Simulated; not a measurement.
Q: Each is relaxed and computed with PBE (plane waves, PAW). Which is the only metal?
(A) KCdCO3F, P-6m2 (Pearson symbol hP7)
(B) CaTiO3, R3c (Ca on 6a, Ti on 6a, O on 18b)
(C) SiC, wurtzite
(D) TiC, P6/mmm (Ti on 3f, C on 1a, C on 2d)

A: D, TiC, P6/mmm (Ti on 3f, C on 1a, C on 2d). TiC: metal; KCdCO3F: gap 1.78 eV; CaTiO3: gap 2.99 eV (indirect); SiC: gap 2.31 eV (indirect). Constructed cells (a structure type filled with these elements, in neither database checked): TiC, P6/mmm (Ti on 3f, C on 1a, C on 2d). Typed or built starts, not in the databases checked: CaTiO3, R3c (Ca on 6a, Ti on 6a, O on 18b). Not the usual ambient phase: CaTiO3, R3c (the usual one is the orthorhombic perovskite, Pnma); SiC, wurtzite (a rare polytype); TiC, P6/mmm (Ti on 3f, C on 1a, C on 2d). Standing as an ambient phase not checked: KCdCO3F, P-6m2 (Pearson symbol hP7). Began spin-polarised and lost the moments: CaTiO3, R3c (Ca on 6a, Ti on 6a, O on 18b). Unstable at this level: KCdCO3F, P-6m2 (Pearson symbol hP7). All cells were relaxed under the symmetry of their starts (and spin orders); stability against distortions was not tested throughout. Rows with no word on spin ran without spin polarisation. Spin–orbit coupling is left out wherever it is not named.

Potentials: the later of the program's two PAW sets.
